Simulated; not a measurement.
Input file for the unnamed code:

Unnamed-code input:
```yaml
crystal:
  lattice:
    - [3.2813242988, 0.0, 0.0]
    - [0.0, 3.2813242988, 0.0]
    - [0.0, 0.0, 5.9389394191]
  atoms:
    - { symbol: Ti, position: [0.0, 0.5, 0.8643917512] }
    - { symbol: Ti, position: [0.5, 0.0, 0.1356082488] }
    - { symbol: Au, position: [0.0, 0.5, 0.3607545722] }
    - { symbol: Au, position: [0.5, 0.0, 0.6392454278] }
kpoints:
  mp_grid: { grid: [12, 12, 7] }
basis: { xc_grid: 2 }
hamiltonian:
  xc: lda
  pseudopotentials: { kind: paw }
scf:
  occupations: { method: gaussian, width: 0.1 }
relax:
  f_tol: 0.002
  max_steps: 60
  cell: { stress_tol: 0.015 }
output: { eigenvalues: true }
```

Output (shortened):

```
Relaxation: its limit of steps is 60 (relax.max_steps)
Pseudopotentials: kind: paw
Pseudopotential: Ti, paw, valence charge 12
Pseudopotential: Au, paw, valence charge 19
Functional definition: SPW92
Crystal: 4 atoms, lattice volume = 63.945 Å³
Basis set: ecut = 420 eV, 1275 PW (Γ), exchange–correlation on 48×48×80 points (8 copies of the dense FFT grid, shifted against one another)
Bands: 38, of which v1, the nominal top of the filled ones, is band 31 counted from 1 (30 counted from 0)
Symmetry: 16 space group operations
Space group: P4/nmm (ITA 129), of the structure as read, at distance tolerance 4.0e-5 Å
k-points: 112 of 1008
PAW frozen core: Ti, regenerated for the run's functional, and the local potential with it
PAW frozen core: Au, regenerated for the run's functional, and the local potential with it
Initial wavefunctions: pseudopotential atomic-orbital guess
Eigensolver: davidson
Functional: x = slater, c = lda
all-band conjugate gradients solve this SCF's bands
SCF 1 converged in 7 iterations: F = -30632.497019 eV  dr2 = 9.79e-9
relax step   1: F+E_penalty+E_count = -30632.49701918 eV  Δ(F+E_penalty+E_count) = +0.000e0 eV  max|allowed force component| = 1.250e-2 eV/Å  Δτ_max = 0.0000 Å  P = -0.059 GPa  Ω = 63.945 Å³  (7 SCF iters, dr2 threshold 1.00e-7 eV, accepted)
density extrapolation: transplant  |δρ|_rms = 6.407e-2 e/Å³  SAD shift = 6.054e-3 e/Å³
Crystal: 4 atoms, lattice volume = 63.887 Å³
Initial density: handed on by an earlier stage of this run
Initial wavefunctions: those handed on with the density
SCF 2 converged in 6 iterations: F = -30632.497096 eV  dr2 = 2.18e-9
relax step   2: F+E_penalty+E_count = -30632.49709553 eV  Δ(F+E_penalty+E_count) = -7.634e-5 eV  max|allowed force component| = 1.065e-2 eV/Å  Δτ_max = 0.0022 Å  P = +0.072 GPa  Ω = 63.887 Å³  energy of the carried Pulay correction = +1.736e-5 eV  (6 SCF …
density extrapolation: transplant  |δρ|_rms = 6.410e-2 e/Å³  SAD shift = 2.073e-3 e/Å³
Crystal: 4 atoms, lattice volume = 63.929 Å³
SCF 3 converged in 6 iterations: F = -30632.497096 eV  dr2 = 4.66e-10
relax step   3: F+E_penalty+E_count = -30632.49709623 eV  Δ(F+E_penalty+E_count) = -7.074e-7 eV  max|allowed force component| = 7.503e-4 eV/Å  Δτ_max = 0.0008 Å  P = -0.032 GPa  Ω = 63.929 Å³  energy of the carried Pulay correction = +4.823e-6 eV  (6 SCF …
density extrapolation: transplant  |δρ|_rms = 6.407e-2 e/Å³  SAD shift = 4.626e-4 e/Å³
Crystal: 4 atoms, lattice volume = 63.916 Å³
SCF 4 converged in 6 iterations: F = -30632.497102 eV  dr2 = 4.46e-11
relax step   4: F+E_penalty+E_count = -30632.49710205 eV  Δ(F+E_penalty+E_count) = -5.821e-6 eV  max|allowed force component| = 6.538e-4 eV/Å  Δτ_max = 0.0001 Å  P = +0.004 GPa  Ω = 63.916 Å³  energy of the carried Pulay correction = +8.735e-6 eV  (6 SCF …
Crystal: 4 atoms, lattice volume = 63.916 Å³
Initial wavefunctions: pseudopotential atomic-orbital guess (no wavefunctions were taken with the density)
SCF 5 converged in 8 iterations: F = -30632.497094 eV  dr2 = 7.65e-17
relax step   5: F+E_penalty+E_count = -30632.49709408 eV  Δ(F+E_penalty+E_count) = +7.974e-6 eV  max|allowed force component| = 6.523e-4 eV/Å  Δτ_max = 0.0000 Å  P = +0.004 GPa  Ω = 63.916 Å³  stress off target by 3.91e-3 GPa  SCF on the basis re-selected at …
SCF converged after 8 iterations
Stability not checked: this state was not tested for a lower state beside it, because too few of the mixer's solves of this state at the end of the SCF gave a …
Free energy (F): -30632.497094 eV
Harris-Foulkes:  -30632.497094 eV  (|F-HF|=1.46e-11)
Internal energy: -30632.488004 eV  (E = F + TS)
E sigma→0 (E₀):  -30632.492549 eV
Entropy (-TS):   -0.009090 eV (-2.272 meV/atom)
Fermi energy:    18.407397 eV
--- Per-component energies (eV) ---
  E_band       = -726.885550
  E_kinetic    = 1758.239995
  E_local      = -5214.715159  (includes V_loc(G=0)·N_el)
  E_nonlocal   = 179.248043
  E_hartree    = 2211.333753
  E_xc         = -651.363688
  E_vxc        = -799.338010  (∫ρ·V_xc dr)
  E_paw        = -20841.378010  (= ΣΔE_a)
  E_vpaw       = -1072.990683  (= ΣTr[D̂ρ^β])
  E_aug_tail   = 0.002759  (compensation charges beyond the density's cutoff)
  E_ewald      = -8075.553033
  E_core_change = 1.697336  (= ΣΔE_core)
  E_smearing   = -0.009090  (= −TS)
  E_closure    = 0.000000  (closes the sum)
  Σ components = -30632.497094   (vs F -30632.497094, Δ=0.00e0)
--- Forces (eV/Å), atoms counted from 1 ---
  atom   1  Ti     0.00000000     0.00000000     0.00065231
  atom   2  Ti     0.00000000     0.00000000    -0.00065231
  atom   3  Au     0.00000000     0.00000000     0.00006190
  atom   4  Au     0.00000000     0.00000000    -0.00006190
  max |Σ_I F_I| component: 0.00e0 eV/Å
--- Stress (GPa, compression-positive) ---
        0.003908       0.000000       0.000000
        0.000000       0.003908       0.000000
        0.000000       0.000000       0.003737
  P = ⅓ Tr σ = 0.0039 GPa (0.039 kbar)
  The stress holds the Pulay correction. Without it, at fixed plane waves, as pw.x and ABINIT print it: P = -0.0441 GPa
  The stress includes an estimate of the error left by incomplete SCF convergence (largest component  0.0000 GPa; it does not cover the PAW one-centre terms).
--- Band table (eV; the first three rows and the last of 112) ---
  k-point 0: bands = ["-88.0932", "-88.0836", "-39.4416", "-39.4050", "-39.4050", "-39.3676", "-39.3325", "-39.3325", "-37.9913", "-37.8739", "-14.6719", "-14.5569", "-14.5569", "-14.4442", "-14.3150", "-14.3150", "9.1396", "11.4949", "11.5321", "13.1176", …
  k-point 1: bands = ["-88.0932", "-88.0836", "-39.4411", "-39.4050", "-39.4050", "-39.3683", "-39.3325", "-39.3325", "-37.9906", "-37.8744", "-14.6717", "-14.5570", "-14.5570", "-14.4451", "-14.3149", "-14.3149", "9.2149", "11.5094", "11.5521", "13.1140", …
  k-point 2: bands = ["-88.0932", "-88.0836", "-39.4400", "-39.4050", "-39.4050", "-39.3700", "-39.3325", "-39.3325", "-37.9889", "-37.8754", "-14.6712", "-14.5571", "-14.5571", "-14.4474", "-14.3148", "-14.3148", "9.4077", "11.5436", "11.5790", "12.7765", …
  k-point 111: bands = ["-88.0874", "-88.0874", "-39.4383", "-39.4383", "-39.3968", "-39.3968", "-39.3431", "-39.3431", "-37.9172", "-37.9172", "-14.7174", "-14.7174", "-14.5376", "-14.5376", "-14.3691", "-14.3691", "11.6818", "11.6818", "12.1304", "12.1304", …
  band table: 38 of 38 bands, residual norms ≤ 1.0e-3 eV
--- Relaxed structure (4 steps of the walk, 4 accepted, 1 SCFs on fresh bases) ---
  F+E_penalty+E_count = -30632.49709408 eV   max|allowed force component| = 6.523e-4 eV/Å   (the final SCF, on the basis selected at the relaxed cell)
to start a new deck from the relaxed geometry:
  cell:  # Å, volume = 63.9159 Å³
    - [3.278621473216646, 0.0, 0.0]
    - [0.0, 3.278621473216646, 0.0]
    - [0.0, 0.0, 5.946023889665426]
  atoms:
    - { symbol: Ti, position: [0.0, 0.5, 0.8646274941355955] }
    - { symbol: Ti, position: [0.5, 0.0, 0.13537250586440472] }
    - { symbol: Au, position: [0.0, 0.5, 0.3606581945575609] }
    - { symbol: Au, position: [0.5, 0.0, 0.639341805442439] }
```

Cost: very roughly 80 core-seconds on shared cores.

The workflow started from a Materials Project entry (that database holds measured and hypothetical structures alike); the Crystallography Open Database copy checked does not list it. COD files the formula under space group No. 221. Whether it is the stable phase at ambient conditions was not checked. Symmetry was held in the LDA relaxation; its stability against distortions is not shown here. The run is not spin-polarised. Scalar-relativistic: spin–orbit coupling is off unless named, which matters more the heavier the elements.

Potentials: the later of the program's two PAW sets.

The unnamed code is a plane-wave DFT program.
